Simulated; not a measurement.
# LiAlH₄: stable or not

The cell was found from a structure generator's guess, not taken from experiment.

Computed with DFT PBE, scalar-relativistic, plane waves, PAW. Cutoff 420 eV, Γ-centred 6×6×4 mesh (12-atom cell), Gaussian smearing of 0.02 eV, no spin polarisation.

```yaml
crystal:
  lattice:
    - [5.11740, 0.00000, 0.00000]
    - [-2.53627, 4.52417, 0.00000]
    - [-0.04626, -0.09226, 8.87790]
  atoms:
    - { symbol: Li, position: [0.31904, 0.64864, 0.05688] }
    - { symbol: Li, position: [0.68290, 0.35319, 0.55460] }
    - { symbol: Al, position: [0.34890, 0.68228, 0.42757] }
    - { symbol: Al, position: [0.65067, 0.31756, 0.92730] }
    - { symbol: H, position: [0.24233, 0.57347, 0.25537] }
    - { symbol: H, position: [0.98941, 0.37507, 0.95500] }
    - { symbol: H, position: [0.41173, 0.02515, 0.01656] }
    - { symbol: H, position: [0.62897, 0.60199, 0.99012] }
    - { symbol: H, position: [0.64137, 0.65016, 0.47008] }
    - { symbol: H, position: [0.43464, 0.02643, 0.44560] }
    - { symbol: H, position: [0.07980, 0.47600, 0.54089] }
    - { symbol: H, position: [0.57024, 0.27006, 0.74876] }
```

The zero of energy is the elements' standard structures at the same level (H₂ as a molecule); no fitted shifts are applied.

Question: These tests were run: energy against the elements; phonons on a 2×2×1 q mesh. What do they show?

Answer:

```
                       test                                                                                    result
energy against the elements                                                                            −0.137 eV/atom
  phonons on a 2×2×1 q mesh  no imaginary mode on the mesh, but the interpolation dips to 31i cm⁻¹ between its points
```

It fails none of these tests outright. Other phases of the system weren't compared here, so this isn't yet thermodynamic stability. Undecided within the accuracy: phonons on a 2×2×1 q mesh.

With hydrogen, zero-point motion can shift formation energies by some tens of meV/atom. The run for the phonons used a 6×6×4 k mesh.

Wall time of the runs, where recorded: PBE single point (12 atoms), 1.6 s; PBE cell relaxation (12 atoms), 2 min; PBE phonon run, 12 min. They ran on 4 threads of Arm Neoverse V2. Launch command: `dft run input.yaml --threads 4 --pin off --max-ram 8192MiB --backend cpu --events-out ev --progress --plain --runs-dir out`. Each time covers all that its run computed. The hosts were shared, and the program was a development build.
